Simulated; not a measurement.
C₂N:
```
CELL_PARAMETERS angstrom
      8.32089     0.00000     0.00000
     -4.16044     7.20610     0.00000
      0.00000     0.00000    26.00000
ATOMIC_POSITIONS crystal
  C  0.50657 0.66502 0.50000
  C  0.50657 0.84156 0.50000
  C  0.33498 0.84156 0.50000
  C  0.15844 0.66502 0.50000
  C  0.15844 0.49343 0.50000
  C  0.33498 0.49343 0.50000
  C  0.84156 0.33498 0.50000
  C  0.84156 0.50657 0.50000
  C  0.66502 0.50657 0.50000
  C  0.49343 0.33498 0.50000
  C  0.49343 0.15844 0.50000
  C  0.66502 0.15844 0.50000
  N  0.33099 0.00000 0.50000
  N  0.33099 0.33099 0.50000
  N  0.00000 0.33099 0.50000
  N  0.66901 0.00000 0.50000
  N  0.66901 0.66901 0.50000
  N  0.00000 0.66901 0.50000
```
Free-standing layer in the xy plane with vacuum along z and no interaction between images.

Relaxed with PBE.

### Question
All from DFT-PBE with PAW potentials, unless another level is named. Give the electron affinity (Kohn–Sham).

### Answer
4.39 eV.

### Question
Give the electron effective mass, in the valley at Γ.

### Answer
0.37 mₑ.

### Question
Predict the band gap.

### Answer
1.71 eV (direct).

Space group P6/mmm (holey C2N-type). The layer was typed in or built on a layer type; whether it exists free-standing was not checked. It is flat by the symmetry kept. The PBE relaxation kept the symmetry of its start; its stability against distortions is not shown here.

Potentials: the later of the program's two PAW sets.
